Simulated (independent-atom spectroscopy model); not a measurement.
X-ray reflectivity of Bi₂Se₃ / Zr / Si₃N₄ / SiO₂

Model calculation of the specular X-ray reflectivity by Parratt recursion with Névot-Croce roughness and Henke factors; no beam divergence or background; θ is the grazing angle of incidence, not 2θ. Photon energy 17479.3 eV; layers from the top.

| layer | density (g/cm³) | thickness (nm) | roughness of its top (nm) |
| --- | --- | --- | --- |
| Bi₂Se₃ | 6.69 | 3.56 | 0.11 |
| Zr | 6.4 | 4.53 | 0.9 |
| Si₃N₄ | 2.7 | 32.7 | 0.28 |
| SiO₂ | 2.2 | substrate | 0.29 |

(θ (°), log₁₀ R): (0.060, -0.03), (0.070, -0.04), (0.080, -0.05), (0.090, -0.06), (0.100, -0.07), (0.110, -0.10), (0.120, -0.26), (0.130, -0.28), (0.140, -0.37), (0.150, -0.51), (0.160, -0.57), (0.170, -0.64), (0.180, -0.79), (0.190, -0.96), (0.200, -1.07), (0.210, -1.17), (0.220, -1.35), (0.230, -1.61), (0.240, -1.80), (0.250, -1.92), (0.260, -2.12), (0.270, -2.48), (0.280, -2.74), (0.290, -2.63), (0.300, -2.58), (0.310, -2.65), (0.320, -2.61), (0.330, -2.45), (0.340, -2.35), (0.350, -2.36), (0.360, -2.41), (0.370, -2.41), (0.380, -2.37), (0.390, -2.36), (0.400, -2.43), (0.410, -2.53), (0.420, -2.60), (0.430, -2.62), (0.440, -2.67), (0.450, -2.79), (0.460, -2.97), (0.470, -3.12), (0.480, -3.18), (0.490, -3.27), (0.500, -3.47), (0.510, -3.75), (0.520, -3.80), (0.530, -3.67), (0.540, -3.65), (0.550, -3.71), (0.560, -3.66), (0.570, -3.50), (0.580, -3.39), (0.590, -3.38), (0.600, -3.42), (0.610, -3.41), (0.620, -3.35), (0.630, -3.32), (0.640, -3.35), (0.650, -3.44)

The reflectivity stays below one half from 0.14° on. Away from its ends the grid shows 6 minima deeper than 0.02 in log₁₀ R, and log₁₀ R is -3.4 at 0.65°.
